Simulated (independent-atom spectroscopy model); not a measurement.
Ho₇Mg₃Rh₂: electron backscattering and penetration

Material: Ho₇Mg₃Rh₂, density 7.599 g/cm³ (from a DFT-relaxed cell). Monte Carlo simulation with 6000 electron tracks, free-atom Dirac elastic cross sections and the Joy-Luo stopping power; no straggling, secondaries or channelling.

Input settings:

```yaml
task: "sem"
elements: ["Ho", "Mg", "Rh"]
counts: [7, 3, 2]
density: 7.599   # g/cm^3
beam_energy: [2, 10, 30]   # keV
tilt: 70   # deg
```

Beam tilt 70° from the normal.

```
beam (keV)  backscatter coefficient  mean exit energy / beam energy  depth holding 99 % of tracks (nm)  median deposition depth (nm)  radius holding 90 % of exits (nm)
         2                     0.63                            0.77                                 37                           7.0                                 23
        10                     0.66                            0.84                                380                            92                                210
        30                     0.68                            0.86                               2200                           550                               1100
```

Run: 0.93 s of CPU time on 1 thread of Intel(R) Xeon(R) Processor @ 2.60GHz (shared host), peak memory 0.87 GiB.
